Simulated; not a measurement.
Input file for the program:

Input:
```yaml
crystal:
  lattice:
    - [2.9373994708, 0.0, 0.0]
    - [-1.4686997354, 2.5438625628, 0.0]
    - [0.0, 0.0, 37.0]
  periodic: [true, true, false]
  atoms:
    - { symbol: O, position: [0.0, 0.0, 0.4290142316] }
    - { symbol: W, position: [0.6666666667, 0.3333333333, 0.4622284464] }
    - { symbol: C, position: [0.0, 0.0, 0.5] }
    - { symbol: W, position: [0.3333333333, 0.6666666667, 0.5377715536] }
    - { symbol: O, position: [0.0, 0.0, 0.5709857684] }
kpoints:
  mp_grid: { grid: [24, 24, 1] }
basis: { xc_grid: 2 }
hamiltonian:
  xc: pbe
  pseudopotentials: { kind: paw }
scf:
  occupations: { method: gaussian, width: 0.05 }
relax:
  f_tol: 0.005
  max_steps: 150
output:
  eigenvalues: true
  stress: true
  write_potential: true
  volumetric_format: []
```

Output (shortened):

```
WARN output.stress: scf.convergence.dr2_threshold = 2.5e-8 eV (the default of a walk held to its f_tol) is looser than the 5e-10 eV advised for a printed …
Pseudopotential: O, paw, valence charge 6
Pseudopotential: W, paw, valence charge 14
Pseudopotential: C, paw, valence charge 4
Functional definition: PBE
Crystal: 5 atoms, lattice volume = 276.477 Å³
Basis set: ecut = 420 eV, 5319 PW (Γ), exchange–correlation on 40×40×500 points (8 copies of the dense FFT grid, shifted against one another)
Bands: 27, of which v1, the nominal top of the filled ones, is band 22 counted from 1 (21 counted from 0)
Symmetry: 12 space group operations
Space group: P-3m1 (ITA 164), of the structure as read, at distance tolerance 6.5e-5 Å
k-points: 61 of 576
SCF iter   1: F=—  HF=-22155.851476 eV  |F-HF|=—  |Δ(HF+E_count)|=         —  Δρ=6.19e-3  dr2=5.05e-2  ethr=1.77e-3  ⟨swp⟩=16.1  Hψ=13416  notcnv=0
preconditioner: auto → LDOS
SCF iter   2: F=—  HF=-22155.879563 eV  |F-HF|=—  |Δ(HF+E_count)|=   2.81e-2  Δρ=5.10e-3  dr2=1.83e-1  ethr=1.15e-4  ⟨swp⟩=4.8  Hψ=5571  notcnv=0  defer=55
SCF iter   3: F=—  HF=-22155.873016 eV  |F-HF|=—  |Δ(HF+E_count)|=   6.55e-3  Δρ=4.71e-3  dr2=1.37e-1  ethr=1.15e-4  ⟨swp⟩=4.6  Hψ=4514  notcnv=0  defer=58
SCF iter   4: F=—  HF=-22155.856970 eV  |F-HF|=—  |Δ(HF+E_count)|=   1.60e-2  Δρ=2.10e-3  dr2=2.68e-2  ethr=1.15e-4  ⟨swp⟩=2.8  Hψ=3045  notcnv=0  defer=55
SCF iter   5: F=—  HF=-22155.853663 eV  |F-HF|=—  |Δ(HF+E_count)|=   3.31e-3  Δρ=3.72e-4  dr2=1.42e-3  ethr=6.10e-5  ⟨swp⟩=3.0  Hψ=2698  notcnv=0  defer=55
SCF iter   6: F=—  HF=-22155.853649 eV  |F-HF|=—  |Δ(HF+E_count)|=   1.45e-5  Δρ=8.44e-5  dr2=1.15e-5  ethr=3.22e-6  ⟨swp⟩=3.2  Hψ=3542  notcnv=0  defer=55
SCF iter   7: F=—  HF=-22155.853668 eV  |F-HF|=—  |Δ(HF+E_count)|=   1.91e-5  Δρ=3.02e-5  dr2=1.37e-6  ethr=2.61e-8  ⟨swp⟩=4.4  Hψ=4577  notcnv=0  defer=55
SCF iter   8: F=-22155.853668 eV  HF=-22155.853669 eV  |F-HF|=2.61e-7  |Δ(HF+E_count)|=   7.40e-7  Δρ=1.49e-5  dr2=5.20e-7  ethr=1.42e-9  ⟨swp⟩=30.6  Hψ=24728  notcnv=0
SCF 1 converged in 8 iterations: F = -22155.853668 eV  dr2 = 5.20e-7
relax step   1: F+E_penalty+E_count = -22155.85366844 eV  Δ(F+E_penalty+E_count) = +0.000e0 eV  max|allowed force component| = 3.866e-1 eV/Å  Δτ_max = 0.0000 Å  (8 SCF iters, dr2 threshold 6.25e-7 eV, accepted)
Crystal: 5 atoms, lattice volume = 276.477 Å³
iter 1 solved again at ethr=3.98e-5 eV; its pass at ethr=3.10e-3 eV (dr2=1.75e-2 eV) is discarded
SCF iter   1: F=—  HF=-22155.863596 eV  |F-HF|=—  |Δ(HF+E_count)|=         —  Δρ=3.63e-3  dr2=1.69e-2  ethr=3.98e-5  ⟨swp⟩=4.1  Hψ=8060  notcnv=0  defer=53
preconditioner: auto → LDOS
SCF iter   2: F=—  HF=-22155.864871 eV  |F-HF|=—  |Δ(HF+E_count)|=   1.28e-3  Δρ=2.99e-3  dr2=1.94e-2  ethr=3.84e-5  ⟨swp⟩=4.2  Hψ=4021  notcnv=0  defer=53
SCF iter   3: F=—  HF=-22155.859968 eV  |F-HF|=—  |Δ(HF+E_count)|=   4.90e-3  Δρ=7.52e-4  dr2=1.63e-3  ethr=3.84e-5  ⟨swp⟩=2.8  Hψ=3199  notcnv=0  defer=53
SCF iter   4: F=—  HF=-22155.859743 eV  |F-HF|=—  |Δ(HF+E_count)|=   2.25e-4  Δρ=1.56e-4  dr2=1.26e-4  ethr=3.71e-6  ⟨swp⟩=3.7  Hψ=3372  notcnv=0  defer=53
iter 5 did not close the SCF: its close was put off until two iterations running show no level that it waits for move by more than its bar …
SCF iter   5: F=-22155.859738 eV  HF=-22155.859736 eV  |F-HF|=2.26e-6  |Δ(HF+E_count)|=   7.76e-6  Δρ=4.59e-5  dr2=3.47e-6  ethr=2.12e-8  ⟨swp⟩=31.0  Hψ=28225  notcnv=0
SCF iter   6: F=-22155.859739 eV  HF=-22155.859738 eV  |F-HF|=1.23e-6  |Δ(HF+E_count)|=   2.29e-6  Δρ=1.33e-5  dr2=2.47e-7  ethr=7.88e-9  ⟨swp⟩=18.3  Hψ=21253  notcnv=0
SCF 2 converged in 6 iterations: F = -22155.859739 eV  dr2 = 2.47e-7
relax step   2: F+E_penalty+E_count = -22155.85973920 eV  Δ(F+E_penalty+E_count) = -6.071e-3 eV  max|allowed force component| = 1.567e-1 eV/Å  Δτ_max = 0.0444 Å  (6 SCF iters, dr2 threshold 9.34e-6 eV, accepted)
Crystal: 5 atoms, lattice volume = 276.477 Å³
SCF iter   1: F=—  HF=-22155.864224 eV  |F-HF|=—  |Δ(HF+E_count)|=         —  Δρ=1.38e-3  dr2=2.35e-3  ethr=5.92e-5  ⟨swp⟩=3.0  Hψ=4236  notcnv=0  defer=53
preconditioner: auto → LDOS
SCF iter   2: F=—  HF=-22155.864514 eV  |F-HF|=—  |Δ(HF+E_count)|=   2.90e-4  Δρ=1.09e-3  dr2=2.86e-3  ethr=5.33e-6  ⟨swp⟩=4.4  Hψ=4947  notcnv=0  defer=53
SCF iter   3: F=—  HF=-22155.863851 eV  |F-HF|=—  |Δ(HF+E_count)|=   6.63e-4  Δρ=4.13e-4  dr2=5.14e-4  ethr=5.33e-6  ⟨swp⟩=3.2  Hψ=3102  notcnv=0  defer=53
SCF iter   4: F=—  HF=-22155.863784 eV  |F-HF|=—  |Δ(HF+E_count)|=   6.71e-5  Δρ=5.84e-5  dr2=4.19e-5  ethr=1.17e-6  ⟨swp⟩=3.3  Hψ=3083  notcnv=0  defer=53
SCF iter   5: F=—  HF=-22155.863778 eV  |F-HF|=—  |Δ(HF+E_count)|=   6.01e-6  Δρ=2.71e-5  dr2=2.76e-6  ethr=9.52e-8  ⟨swp⟩=3.6  Hψ=3548  notcnv=0  defer=53
SCF iter   6: F=-22155.863778 eV  HF=-22155.863778 eV  |F-HF|=1.97e-7  |Δ(HF+E_count)|=   1.49e-9  Δρ=5.85e-6  dr2=6.48e-8  ethr=3.49e-9  ⟨swp⟩=29.5  Hψ=24333  notcnv=0
SCF 3 converged in 6 iterations: F = -22155.863778 eV  dr2 = 6.48e-8
relax step   3: F+E_penalty+E_count = -22155.86377799 eV  Δ(F+E_penalty+E_count) = -4.039e-3 eV  max|allowed force component| = 1.998e-2 eV/Å  Δτ_max = 0.0165 Å  (6 SCF iters, dr2 threshold 1.53e-6 eV, accepted)
Crystal: 5 atoms, lattice volume = 276.477 Å³
SCF iter   1: F=—  HF=-22155.863724 eV  |F-HF|=—  |Δ(HF+E_count)|=         —  Δρ=3.74e-5  dr2=2.09e-6  ethr=3.20e-8  ⟨swp⟩=3.4  Hψ=4383  notcnv=0
preconditioner: auto → LDOS
SCF iter   2: F=—  HF=-22155.863788 eV  |F-HF|=—  |Δ(HF+E_count)|=   6.41e-5  Δρ=2.91e-5  dr2=2.04e-6  ethr=4.75e-9  ⟨swp⟩=3.8  Hψ=4862  notcnv=0
SCF iter   3: F=—  HF=-22155.863788 eV  |F-HF|=—  |Δ(HF+E_count)|=   3.74e-7  Δρ=1.07e-5  dr2=5.28e-7  ethr=4.63e-9  ⟨swp⟩=2.9  Hψ=2784  notcnv=0
SCF iter   4: F=-22155.863788 eV  HF=-22155.863788 eV  |F-HF|=2.81e-8  |Δ(HF+E_count)|=   4.35e-8  Δρ=1.94e-6  dr2=2.18e-8  ethr=5.68e-11  ⟨swp⟩=19.6  Hψ=22218  notcnv=0
SCF 4 converged in 4 iterations: F = -22155.863788 eV  dr2 = 2.18e-8
relax step   4: F+E_penalty+E_count = -22155.86378760 eV  Δ(F+E_penalty+E_count) = -9.609e-6 eV  max|allowed force component| = 2.884e-3 eV/Å  Δτ_max = 0.0005 Å  (4 SCF iters, accepted)
WARN: The output density's exchange-correlation potential varies sharply where the density is thin …
the relaxation is at rest under the 12 symmetry operations that the run kept from its start: a minimum is not shown …
SCF converged after 4 iterations
Stability not checked: this state was not tested for a lower state beside it, because too few of the mixer's solves of this state at the end of the SCF gave a …
Free energy (F): -22155.863788 eV
Harris-Foulkes:  -22155.863788 eV  (|F-HF|=2.81e-8)
Internal energy: -22155.862913 eV  (E = F + TS)
E sigma→0 (E₀):  -22155.863350 eV
Entropy (-TS):   -0.000875 eV (-0.175 meV/atom)
Fermi energy:    -6.897921 eV
--- Per-component energies (eV) ---
  E_band       = -1263.749770
  E_kinetic    = 1336.930183
  E_local      = -170010.833089  (includes V_loc(G=0)·N_el)
  E_nonlocal   = 120.187485
  E_hartree    = 84170.105739
  E_xc         = -728.761892
  E_vxc        = -724.455991  (∫ρ·V_xc dr)
  E_paw        = -17538.233510  (= ΣΔE_a)
  E_vpaw       = -325.764963  (= ΣTr[D̂ρ^β])
  E_aug_tail   = 0.004761  (compensation charges beyond the density's cutoff)
  E_ewald      = 80494.737410
  E_smearing   = -0.000875  (= −TS)
  E_closure    = 0.000000  (closes the sum)
  Σ components = -22155.863788   (vs F -22155.863788, Δ=0.00e0)
  [band-id]    e_kinetic+e_local+e_nonlocal+2·e_hartree+e_vxc+e_vpaw+e_augmentation_tail = -1263.720136   (vs E_band -1263.749770, Δ=2.96e-2)
--- Forces (eV/Å), atoms counted from 1 ---
  atom   1  O      0.00000000     0.00000000     0.00192880
  atom   2  W      0.00000000     0.00000000    -0.00288409
  atom   3  C      0.00000000     0.00000000     0.00000000
  atom   4  W      0.00000000     0.00000000     0.00288409
  atom   5  O      0.00000000     0.00000000    -0.00192880
  max |Σ_I F_I| component: 4.63e-18 eV/Å
--- 2D stress c σ (N/m, compression-positive) ---
      -10.609822       0.000000       0.000000
        0.000000     -10.609822       0.000000
        0.000000       0.000000       0.000000
  P = ½ c Tr σ = -10.6098 N/m
--- Band table (eV; the first three rows and the last of 61) ---
  k-point 0: bands = ["-81.7221", "-81.7124", "-46.1569", "-45.9458", "-45.6204", "-45.6204", "-45.6074", "-45.6074", "-26.2465", "-26.1103", "-19.9427", "-14.9856", "-12.5980", "-11.8141", "-11.8141", "-11.6949", "-11.6949", "-9.8357", "-9.8357", "-8.9200", …
  k-point 1: bands = ["-81.7212", "-81.7116", "-46.1537", "-45.9445", "-45.6336", "-45.6237", "-45.6207", "-45.6100", "-26.2308", "-26.0992", "-19.9292", "-14.9448", "-12.5875", "-11.8514", "-11.7855", "-11.7496", "-11.6803", "-9.9042", "-9.8816", "-8.9201", …
  k-point 2: bands = ["-81.7186", "-81.7091", "-46.1442", "-45.9408", "-45.6721", "-45.6592", "-45.6333", "-45.6175", "-26.1857", "-26.0671", "-19.8886", "-14.8261", "-12.5758", "-11.9359", "-11.8961", "-11.7049", "-11.6390", "-10.1030", "-10.0051", …
  k-point 60: bands = ["-81.6601", "-81.6601", "-46.2015", "-46.1489", "-46.1025", "-46.1025", "-45.8762", "-45.8762", "-25.5062", "-25.4987", "-18.2794", "-13.9777", "-13.9777", "-12.6841", "-12.4041", "-12.4041", "-11.0613", "-11.0613", "-11.0587", …
--- Relaxed structure (4 steps of the walk, 4 accepted, 0 SCFs on fresh bases) ---
  F+E_penalty+E_count = -22155.86378760 eV   max|allowed force component| = 2.884e-3 eV/Å
  cell:  # Å, volume = 276.4766 Å³
    - [2.937399470813991, 0.0, 0.0]
    - [-1.4686997354069955, 2.5438625627878833, 0.0]
    - [0.0, 0.0, 37.0]
  atoms:
    - { symbol: O, position: [1.2131237889666606e-18, 0.0, 0.42976548562060835] }
    - { symbol: W, position: [0.6666666666666666, 0.3333333333333333, 0.46255781599833656] }
    - { symbol: C, position: [0.0, 0.0, 0.5] }
    - { symbol: W, position: [0.3333333333333333, 0.6666666666666667, 0.5374421840016634] }
    - { symbol: O, position: [-1.2131237889666608e-18, 0.0, 0.5702345143793919] }
```

Cost: very roughly 2.3 core-minutes on shared cores.

This run is a variant of the relaxed cell: strain +2 % along x, +2 % along y, atoms relaxed.

The layer was typed in or built on a layer type; whether it exists free-standing was not checked. The strained cell keeps its size and symmetry.

Potentials: the later of the program's two PAW sets.

The program is a plane-wave DFT code.
